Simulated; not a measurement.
AgPbF6:
```
CELL_PARAMETERS angstrom
      2.37068    -1.16861     5.14850
      2.70237    -4.58520     0.00000
      5.19457     0.00000     0.00000
ATOMIC_POSITIONS crystal
  Ag 0.00000 0.00000 0.00000
  Pb 0.50000 0.50000 0.50000
  F  0.73889 0.10926 0.75372
  F  0.26111 0.89074 0.24628
  F  0.25138 0.24279 0.58758
  F  0.74862 0.75721 0.41242
  F  0.72750 0.43293 0.11338
  F  0.27250 0.56707 0.88662
```
The run is spin-polarised; directions of the spins, atom by atom: ↓ 0 0 0 0 0 0 0.

Relaxed with r²SCAN. Special points in fractions of this cell's reciprocal vectors: Γ (0.000, 0.000, 0.000); X (0.500, 0.000, 0.000); Y (0.000, 0.500, 0.000); Z (0.000, 0.000, 0.500); R (0.500, 0.500, 0.500); T (0.000, 0.500, 0.500); U (0.500, 0.000, 0.500); V (0.500, 0.500, 0.000).

Q: List the band energies nearest the valence-band maximum at these points for r²SCAN (plane waves, PAW).

A: In eV from the valence-band maximum; about four levels below and three above (degenerate sets whole), none deeper than 8.9 eV; points with the same levels are listed once.

| k | below | above |
|---|---|---|
| Γ ↑ | -1.38 -1.22 -1.13 0.00 | 1.35 1.99 8.12 |
| X ↑ | -1.39 -1.29 -1.21 -0.30 | 1.05 2.86 6.76 |
| Y ↑ | -1.53 -1.35 -1.25 -0.29 | 1.11 2.96 7.14 |
| Z ↑ | -1.62 -1.33 -1.18 -0.32 | 1.10 3.00 7.26 |
| R ↑ | -1.49 -1.33 -1.23 -0.17 | 0.99 3.02 7.29 |
| T ↑ | -1.48 -1.38 -1.08 -0.36 | 1.34 3.34 8.53 |
| U ↑ | -1.46 -1.23 -1.06 -0.22 | 0.89 3.68 8.52 |
| V ↑ | -1.41 -1.23 -1.09 -0.16 | 0.87 3.64 8.52 |
| Γ ↓ | -1.49 -1.41 -0.38 -0.11 | 1.92 7.95 9.32 |
| X ↓ | -1.54 -1.47 -0.71 -0.46 | 2.78 6.63 10.40 |
| Y ↓ | -1.58 -1.50 -0.73 -0.39 | 2.88 7.03 9.81 |
| Z ↓ | -1.61 -1.43 -0.73 -0.39 | 2.92 7.09 9.80 |
| R ↓ | -1.65 -1.40 -0.58 -0.54 | 2.94 7.14 9.75 |
| T ↓ | -1.57 -1.32 -0.70 -0.13 | 3.24 8.32 8.49 |
| U ↓ | -1.51 -1.25 -0.67 -0.27 | 3.42 8.29 8.54 |
| V ↓ | -1.50 -1.26 -0.66 -0.24 | 3.37 8.30 8.52 |

Space group P-1. The workflow started from a Materials Project entry (that database holds measured and hypothetical structures alike); the Crystallography Open Database copy checked does not list it. Entries of such low symmetry are often ordered models of mixed-site phases. Whether it is the stable phase at ambient conditions was not checked. The r²SCAN relaxation kept the symmetry of its start; its stability against distortions is not shown here. Magnetic state: ferromagnetic, chosen from 3 collinear starts compared on coarse meshes (ties went to the first, and starts can fall back to one state), not a proven ground state. Other orbital occupations within this spin state were not tried. No Hubbard U is applied. Scalar-relativistic: spin–orbit coupling is off unless named, which matters more the heavier the elements.

Potentials: the later of the program's two PAW sets.
